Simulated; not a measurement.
The end point of a relaxation of HfN. Space group P6₃/mmc (No. 194), NiAs type. These are r2SCAN (plane waves to 500 eV, PAW, scalar-relativistic) values and carry that method's errors.

```cif
data_Hf2N2
_chemical_formula_sum 'Hf2 N2'
_space_group_name_H-M_alt 'P 1'
_space_group_IT_number 1
_cell_length_a 3.15101
_cell_length_b 3.15101
_cell_length_c 5.60919
_cell_angle_alpha 90.000
_cell_angle_beta 90.000
_cell_angle_gamma 120.000
loop_
_space_group_symop_operation_xyz
  'x, y, z'
loop_
_atom_site_label
_atom_site_type_symbol
_atom_site_fract_x
_atom_site_fract_y
_atom_site_fract_z
_atom_site_occupancy
Hf1 Hf 0.00000 0.00000 0.50000 1
Hf2 Hf 0.00000 0.00000 0.00000 1
N1 N 0.33333 0.66667 0.75000 1
N2 N 0.66667 0.33333 0.25000 1
```

- Volume per atom: 12.06 Å³
- Density: 13.25 g/cm³
- Band gap: no gap (metallic)
- Density of states at the Fermi level: about 0.28 states/eV/atom (0.05 eV Fermi–Dirac broadening, 17×17×9 k-mesh)
- Shortest distances: Hf–N 2.30 Å; Hf–Hf 2.80 Å; N–N 3.15 Å
- k-mesh: 17×17×9

Band energies at high-symmetry points (eV from the Fermi level; labels of this space group; no spin-orbit coupling), from −5 eV up to 4.4 eV:

```
point                                               energies
-----  -----------------------------------------------------
Γ           -3.26 -3.12 -2.71 -2.71 0.80 0.80 0.82 0.82 2.23
M                                -4.40 -3.41 -2.89 0.26 3.64
K                             -3.73 0.94 1.61 1.61 2.25 2.25
A      -4.51 -4.51 -4.51 -4.51 0.69 0.69 1.77 1.77 1.77 1.77
L                          -4.76 -4.76 -0.73 -0.73 4.26 4.26
H                              0.84 0.84 2.98 2.98 3.41 3.41
```

No spin polarisation in the result.

The run could not lose the symmetry of its start; a randomly shaken copy of 8 atoms returns to this structure.

The first start was generated by placing the elements on the sites of a structure type. Materials Project lists a structure of HfN in the same space group, P6₃/mmc (No. 194); the sites were not compared with it, nor with measured phases. Known forms of HfN include space group No. 225.
